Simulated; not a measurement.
Values for one crystal, relaxed and computed with PBE (plane waves, PAW); other levels are named.

```yaml
volume_per_atom: 11.15 Å³
band_gap: 1.77 eV (direct)
Bulk modulus (Birch–Murnaghan fit): 157 GPa
electron_effective_mass: 0.28, 0.28, 0.29 mₑ (principal values)
valence_band_maximum: at Γ
hole_effective_mass: 0.36, 7.6, 22 mₑ (principal values)
Formation energy from the elements (no fitted shifts): -1.50 eV/atom
```

Pick the material that matches.
A. MgAl3N3O, Pm (Pearson symbol mP8)
B. HfO2, fluorite
C. AlGa3N4, P3m1 (Pearson symbol hP8)
D. ZrO2, P2_1/c (Zr on 4e, O on 4e, O on 4e)

A, MgAl3N3O, Pm (Pearson symbol mP8)

The start of the workflow was typed in or built on a structure type; neither database checked (COD, Materials Project) lists it. Its standing as an ambient phase is unchecked. Symmetry was held in the PBE relaxation; its stability against distortions is not shown here. The references are the lowest solids computed at this level, not always the standard phases (solids in place of the gases).

Potentials: the earlier of the program's two PAW sets.
